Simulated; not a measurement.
A run. Input:

Input:
```yaml
crystal:
  lattice:
    - [0.0, 1.7592690335, 1.7592690335]
    - [1.7592690335, 0.0, 1.7592690335]
    - [1.7592690335, 1.7592690335, 0.0]
  atoms:
    - { symbol: Ni, position: [0.0, 0.0, 0.0], spin: 0.67 }
kpoints:
  mp_grid: { grid: [20, 20, 20] }
  band_path:
    path:
      - [[0.0, 0.0, 0.0], [0.5, 0.0, 0.5], [0.625, 0.25, 0.625]]  # Γ-X-U
      - [[0.375, 0.375, 0.75], [0.0, 0.0, 0.0], [0.5, 0.5, 0.5], [0.5, 0.25, 0.75], [0.5, 0.0, 0.5]]  # K-Γ-L-W-X
    npoints: 18
basis: { xc_grid: 2 }
hamiltonian:
  xc: pbe
  pseudopotentials: { kind: paw }
magnetization: { spin_polarized: true }
scf:
  n_extra_bands: 9
  convergence: { dr2_threshold: 0.0000000001 }
  occupations: { method: gaussian, width: 0.1 }
checkpoint: { write: metal.run }
output:
  forces: true
  stress: true
  eigenvalues: true
  cutoff_correction: 700 eV
  dos:
    e_range: [-15.0, 12.0]
    de: 0.05
    nscf_kmesh: { grid: [30, 30, 30] }
    projected: { site_lists: { cell: [Ni] } }
```

Output (shortened):

```
Pseudopotential: Ni, paw, valence charge 18
Functional definition: PBE
Crystal: 1 atoms, lattice volume = 10.890 Å³
Basis set: ecut = 420 eV, 181 PW (Γ), exchange–correlation on 36×36×36 points (8 copies of the dense FFT grid, shifted against one another)
Bands: 18, of which v1, the nominal top of the filled ones, is band 9 counted from 1 (8 counted from 0)
Symmetry: 48 space group operations
Space group: Fm-3m (ITA 225), of the structure as read, at distance tolerance 2.2e-5 Å
k-points: 256 of 8000
Starting moments: Σ|m| = 0.67 μB on 1 of 1 site
SCF iter   1: F=—  HF=-5839.042918 eV  |F-HF|=—  |Δ(HF+E_count)|=         —  Δρ=1.06e-1 (↑1.27e-2 ↓1.06e-1)  dr2=7.31e-1  dr2_m=2.93e-1  M=0.866 μB ∫|m|=0.930 μB  β_m=0.30  ethr=3.10e-3  ⟨swp⟩=5.2  Hψ=44965  notcnv=0  defer=311
Mixer restart at iter 1: flushing history
preconditioner: auto → none
SCF iter   2: F=—  HF=-5838.883472 eV  |F-HF|=—  |Δ(HF+E_count)|=   1.59e-1  Δρ=5.91e-2 (↑5.91e-2 ↓3.09e-2)  dr2=4.11e-1  dr2_m=2.49e-2  M=0.717 μB ∫|m|=0.783 μB  β_m=0.26  ethr=3.10e-3  ⟨swp⟩=2.3  Hψ=16709  notcnv=0  defer=1692
SCF iter   3: F=—  HF=-5839.085535 eV  |F-HF|=—  |Δ(HF+E_count)|=   2.02e-1  Δρ=2.55e-2 (↑2.55e-2 ↓1.15e-2)  dr2=2.07e-2  dr2_m=2.44e-2  M=0.726 μB ∫|m|=0.798 μB  β_m=0.46  ethr=2.28e-3  ⟨swp⟩=2.2  Hψ=13708  notcnv=0  defer=1629
SCF iter   4: F=—  HF=-5839.582845 eV  |F-HF|=—  |Δ(HF+E_count)|=   4.97e-1  Δρ=1.70e-2 (↑1.35e-2 ↓1.70e-2)  dr2=5.67e-2  dr2_m=1.00e-3  M=0.669 μB ∫|m|=0.751 μB  β_m=0.69  ethr=1.15e-4  ⟨swp⟩=2.3  Hψ=16399  notcnv=0  defer=1703
SCF iter   5: F=—  HF=-5839.725372 eV  |F-HF|=—  |Δ(HF+E_count)|=   1.43e-1  Δρ=6.37e-3 (↑6.37e-3 ↓4.63e-3)  dr2=1.64e-4  dr2_m=2.96e-3  M=0.638 μB ∫|m|=0.731 μB  β_m=0.64  ethr=1.15e-4  ⟨swp⟩=2.2  Hψ=17778  notcnv=0  defer=1658
SCF iter   6: F=—  HF=-5839.725003 eV  |F-HF|=—  |Δ(HF+E_count)|=   3.70e-4  Δρ=4.95e-3 (↑9.92e-4 ↓4.95e-3)  dr2=1.31e-3  dr2_m=7.70e-4  M=0.640 μB ∫|m|=0.732 μB  β_m=0.57  ethr=9.09e-7  ⟨swp⟩=2.0  Hψ=16076  notcnv=0  defer=1556
SCF iter   7: F=—  HF=-5839.725618 eV  |F-HF|=—  |Δ(HF+E_count)|=   6.15e-4  Δρ=3.55e-4 (↑3.55e-4 ↓1.07e-4)  dr2=4.68e-6  dr2_m=5.10e-6  M=0.638 μB ∫|m|=0.731 μB  β_m=0.69  ethr=9.09e-7  ⟨swp⟩=2.2  Hψ=13725  notcnv=0  defer=1614
SCF iter   8: F=—  HF=-5839.725617 eV  |F-HF|=—  |Δ(HF+E_count)|=   5.29e-7  Δρ=3.56e-5 (↑3.56e-5 ↓2.82e-5)  dr2=2.23e-7  dr2_m=3.53e-9  M=0.638 μB ∫|m|=0.730 μB  β_m=0.85  ethr=2.60e-8  ⟨swp⟩=1.9  Hψ=11101  notcnv=0  defer=1613
SCF iter  11: F=-5839.725617 eV  HF=-5839.725617 eV  |F-HF|=4.55e-11  |Δ(HF+E_count)|=  2.82e-11  Δρ=7.41e-7 (↑2.40e-7 ↓7.41e-7)  dr2=6.40e-11  dr2_m=6.76e-12  M=0.638 μB ∫|m|=0.730 μB  ethr=1.00e-12  ⟨swp⟩=6.6  Hψ=41239  notcnv=0
SCF 1 converged in 11 iterations: F = -5839.725617 eV  dr2 = 6.40e-11
NSCF: frozen V_eff on 110 k-points
NSCF: frozen V_eff on 752 k-points
SCF converged after 11 iterations
Magnetization: 0.6382 μB (9.3191 up, 8.6809 down)
Absolute magnetization: 0.7312 μB (∫|ρ↑−ρ↓|, with the PAW one-centre terms)
Spin contamination: 0.0072 ħ² per cell (⟨S²⟩ above its minimum at these occupations)
Per-site moments (μB) at R_I (Å): [(0.6774970316323837, 1.0262926274034665)]
Free energy (F): -5839.725617 eV
Harris-Foulkes:  -5839.725617 eV  (|F-HF|=4.55e-11)
Internal energy: -5839.717090 eV  (E = F + TS)
E sigma→0 (E₀):  -5839.721354 eV
Entropy (-TS):   -0.008527 eV (-8.527 meV/atom)
Estimated correction to a cutoff of 700 eV: -0.002528 eV
Fermi energy:    18.169057 eV
--- Per-component energies (eV) ---
  E_band       = -284.687926
  E_kinetic    = 282.073012
  E_local      = -3438.443136  (includes V_loc(G=0)·N_el)
  E_nonlocal   = 635.505817
  E_hartree    = 1435.244810
  E_xc         = -84.796030
  E_vxc        = -109.344073  (∫ρ·V_xc dr)
  E_paw        = -1629.601365  (= ΣΔE_a)
  E_vpaw       = -524.969140  (= ΣTr[D̂ρ^β])
  E_aug_tail   = 0.000586  (compensation charges beyond the density's cutoff)
  E_ewald      = -3039.700786
  E_smearing   = -0.008527  (= −TS)
  E_closure    = 0.000000  (closes the sum)
  Σ components = -5839.725617   (vs F -5839.725617, Δ=0.00e0)
  [band-id]    e_kinetic+e_local+e_nonlocal+2·e_hartree+e_vxc+e_vpaw+e_augmentation_tail = -284.687314   (vs E_band -284.687926, Δ=6.12e-4)
--- Forces (eV/Å), atoms counted from 1 ---
  atom   1  Ni     0.00000000     0.00000000     0.00000000
  max |Σ_I F_I| component: 0.0 eV/Å
--- Stress (GPa, compression-positive) ---
       -0.003687       0.000000       0.000000
        0.000000      -0.003687       0.000000
        0.000000       0.000000      -0.003687
  P = ⅓ Tr σ = -0.0037 GPa (-0.037 kbar)
--- Band table (eV; the first three rows and the last of 512) ---
  k-point 0 ↑: bands = ["-85.5177", "-45.7750", "-45.7750", "-45.7750", "9.0436", "15.6958", "15.6958", "15.6958", "16.8878", "16.8878", "41.6453", "45.6085", "45.6085", "45.6085", "48.1017", "48.1017", "48.1017", "51.4401"]
  k-point 1 ↑: bands = ["-85.5169", "-45.7804", "-45.7758", "-45.7758", "9.1416", "15.6701", "15.7180", "15.7180", "16.8782", "16.8782", "41.3488", "44.2015", "45.3275", "45.3275", "48.4908", "48.4908", "49.0805", "52.1909"]
  k-point 2 ↑: bands = ["-85.5145", "-45.7960", "-45.7781", "-45.7781", "9.4322", "15.5991", "15.7784", "15.7784", "16.8556", "16.8556", "39.9168", "42.9604", "44.7777", "44.7777", "49.3171", "49.3171", "49.5064", "54.5679"]
  k-point 255 ↓: bands = ["-84.6195", "-45.0901", "-45.0901", "-45.0272", "14.7424", "15.6685", "15.6685", "17.3942", "18.5678", "26.0011", "26.0011", "28.2259", "29.2782", "48.2651", "48.2651", "50.6614", "55.5024", "67.2262"]
```

Cost: very roughly 30 core-seconds on shared cores.

The cell was relaxed with PBE under the symmetry of its start. The final state is ferromagnetic, chosen from 3 collinear starts compared on coarse meshes (ties went to the first, and starts can fall back to one state), not a proven ground state. Textbook magnetic order: ferromagnetic.

Potentials: the later of the program's two PAW sets.

The program is a plane-wave DFT code.
